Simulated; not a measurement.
Fe2OTe2:
```
Fe2OTe2
1.0
    3.86511     0.00000     0.00000
    0.00000     3.86511     0.00000
    0.00000     0.00000    34.00000
O Fe Te
1 2 2
Cartesian
  0.00000   0.00000  17.00000
  1.93256   0.00000  17.00000
  0.00000   1.93256  17.00000
  1.93256   1.93256  18.90205
  1.93256   1.93256  15.09795
```
The run is spin-polarised.
Free-standing layer in the xy plane with vacuum along z and no interaction between images.

Relaxed with PBE.

Question: All from the unnamed program at the PBE level (PAW), unless another level is named. Give the magnetic order.

Answer: ferromagnetic.

Question: What about the net moment?

Answer: 1.03 μB per atom.

Space group P4/mmm (V2Se2O-type). The layer was typed in or built on a layer type; whether it exists free-standing was not checked. Symmetry was held in the PBE relaxation; whether a distortion lowers the energy is not shown. Magnetic state: ferromagnetic, chosen from 3 collinear starts compared on coarse meshes (ties went to the first, and starts can fall back to one state), not a proven ground state. No Hubbard U is applied. Spin–orbit coupling is left out wherever it is not named.

Potentials: the later of the program's two PAW sets.
